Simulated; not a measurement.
A starting guess for Hf₂Ge:

```xyz
6
Lattice="4.5872 0.0000 0.0000 -2.2936 3.9726 0.0000 0.0000 0.0000 5.6206" Properties=species:S:1:pos:R:3 pbc="T T T"
Ge     0.0000     2.6484     1.4051
Ge     2.2936     1.3242     4.2154
Hf     0.0000     0.0000     0.0000
Hf     0.0000     0.0000     2.8103
Hf     0.0000     2.6484     4.2154
Hf     2.2936     1.3242     1.4051
```

### Question
What pressure does plane-wave PAW PBE find here?

### Answer
18.5 GPa.

### Question
Cell and atoms are relaxed under the start's symmetry. What changes?

### Answer
The volume grows by 12.5 % and the energy changes by -119 meV/atom; space group P6_3/mmc. Structure at the end of this first relaxation, on a coarse k-mesh:
```xyz
6
Lattice="4.8204 0.0000 0.0000 -2.4102 4.1746 0.0000 0.0000 0.0000 5.7265" Properties=species:S:1:pos:R:3 pbc="T T T"
Ge     0.0000     2.7831     1.4316
Ge     2.4102     1.3915     4.2948
Hf     0.0000     0.0000     0.0000
Hf     0.0000     0.0000     2.8632
Hf     0.0000     2.7831     4.2948
Hf     2.4102     1.3915     1.4316
```

The cell is a constructed one: a structure type filled with these elements; neither database checked (COD, Materials Project) lists it. Whether it is the stable phase at ambient conditions was not checked. The PBE relaxation kept the symmetry of its start; its stability against distortions is not shown here. No spin polarisation was allowed. Spin–orbit coupling is left out wherever it is not named.

Potentials: the later of the program's two PAW sets.
